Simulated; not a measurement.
Consider the following.

GaN:
```xyz
2
Lattice="2.9405 0.0000 0.0000 -1.4702 2.5465 0.0000 0.0000 0.0000 2.6545" Properties=species:S:1:pos:R:3 pbc="T T T"
Ga     0.0000     0.0000     0.0000
N      1.4702     0.8488     1.3273
```

This is the PBEsol-relaxed structure.

Question: All from DFT-PBEsol with PAW potentials, unless another level is named. Predict the electronic character.

Answer: metallic (no gap).

Question: Next, the density of states at the Fermi level?

Answer: 0.26 states/eV per atom (mean over ±0.08 eV).

Question: And the formation energy from the elements (no fitted shifts)?

Answer: 0.34 eV/atom.

Question: What about the gap with spin–orbit coupling?

Answer: none (metallic).

Space group P-6m2. The cell is a constructed one: a structure type filled with these elements; neither database checked (COD, Materials Project) lists it. It is not the phase usual at ambient conditions (space group No. 186, 216). The cell was relaxed with PBEsol under the symmetry of its start. At this level the phase is dynamically unstable (imaginary phonons). The references are the lowest solids computed at this level, not always the standard phases (solids in place of the gases). Scalar-relativistic: spin–orbit coupling is off unless named, which matters more the heavier the elements.

Potentials: the earlier of the program's two PAW sets. The files were generated under PBE; for other functionals the program regenerates the frozen cores, and for LDA and PBEsol the local potential too.
